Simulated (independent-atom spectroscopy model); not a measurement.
# X-ray reflectivity of Zr / Cr / MgO

Model calculation of the specular X-ray reflectivity by Parratt recursion with Névot-Croce roughness and Henke factors; no beam divergence or background; θ is the grazing angle of incidence, not 2θ. Photon energy 8047.8 eV; layers from the top.

```
layer  density (g/cm³)  thickness (nm)  roughness of its top (nm)
   Zr             6.05            1.66                       0.41
   Cr             6.63            6.19                       0.55
  MgO             3.58       substrate                       0.53
```

```tsv
θ (°)	log₁₀ R
0.1	-0.02
0.15	-0.03
0.2	-0.05
0.25	-0.08
0.3	-0.27
0.35	-0.47
0.4	-0.69
0.45	-0.95
0.5	-1.26
0.55	-1.63
0.6	-2.07
0.65	-2.55
0.7	-2.84
0.75	-2.78
0.8	-2.67
0.85	-2.64
0.9	-2.68
0.95	-2.79
1	-2.96
1.05	-3.20
1.1	-3.51
1.15	-3.91
1.2	-4.21
1.25	-4.15
1.3	-3.96
1.35	-3.84
1.4	-3.81
1.45	-3.84
1.5	-3.94
1.55	-4.10
1.6	-4.32
1.65	-4.61
1.7	-4.89
1.75	-4.98
1.8	-4.87
1.85	-4.74
1.9	-4.66
1.95	-4.64
2	-4.68
2.05	-4.76
2.1	-4.90
2.15	-5.08
2.2	-5.29
2.25	-5.47
2.3	-5.55
2.35	-5.52
2.4	-5.47
2.45	-5.43
2.5	-5.43
2.55	-5.47
2.6	-5.55
2.65	-5.66
2.7	-5.82
2.75	-5.98
2.8	-6.14
2.85	-6.24
2.9	-6.28
2.95	-6.28
3	-6.27
3.05	-6.29
```

The reflectivity stays below one half from 0.35° on. Away from its ends the grid shows 4 minima deeper than 0.02 in log₁₀ R, and log₁₀ R is -6.3 at 3.05°.
